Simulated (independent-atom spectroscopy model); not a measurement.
## X-ray reflectivity of Fe / Si

Calculated: specular X-ray reflectivity by Parratt recursion with Névot-Croce roughness and Henke factors; no beam divergence or background; θ is the grazing angle of incidence, not 2θ. Photon energy 10000 eV; layers from the top.

| layer | density (g/cm³) | thickness (nm) | roughness of its top (nm) |
| --- | --- | --- | --- |
| Fe | 7.37 | 32.1 | 0.41 |
| Si | 2.33 | substrate | 0.57 |

| θ (°) | log₁₀ R |
| --- | --- |
| 0.07 | -0.02 |
| 0.09 | -0.02 |
| 0.11 | -0.03 |
| 0.13 | -0.04 |
| 0.15 | -0.04 |
| 0.17 | -0.05 |
| 0.19 | -0.06 |
| 0.21 | -0.07 |
| 0.23 | -0.09 |
| 0.25 | -0.11 |
| 0.27 | -0.14 |
| 0.29 | -0.21 |
| 0.31 | -0.41 |
| 0.33 | -0.76 |
| 0.35 | -0.80 |
| 0.37 | -1.28 |
| 0.39 | -1.34 |
| 0.41 | -1.20 |
| 0.43 | -1.47 |
| 0.45 | -2.02 |
| 0.47 | -1.76 |
| 0.49 | -1.60 |
| 0.51 | -1.79 |
| 0.53 | -2.34 |
| 0.55 | -2.35 |
| 0.57 | -2.00 |
| 0.59 | -1.99 |
| 0.61 | -2.31 |
| 0.63 | -2.88 |
| 0.65 | -2.58 |
| 0.67 | -2.30 |
| 0.69 | -2.34 |
| 0.71 | -2.68 |
| 0.73 | -3.22 |
| 0.75 | -2.88 |
| 0.77 | -2.60 |
| 0.79 | -2.62 |
| 0.81 | -2.94 |
| 0.83 | -3.49 |
| 0.85 | -3.21 |

The reflectivity stays below one half from 0.31° on. Away from its ends the grid shows 6 minima deeper than 0.02 in log₁₀ R, and log₁₀ R is -3.2 at 0.85°.
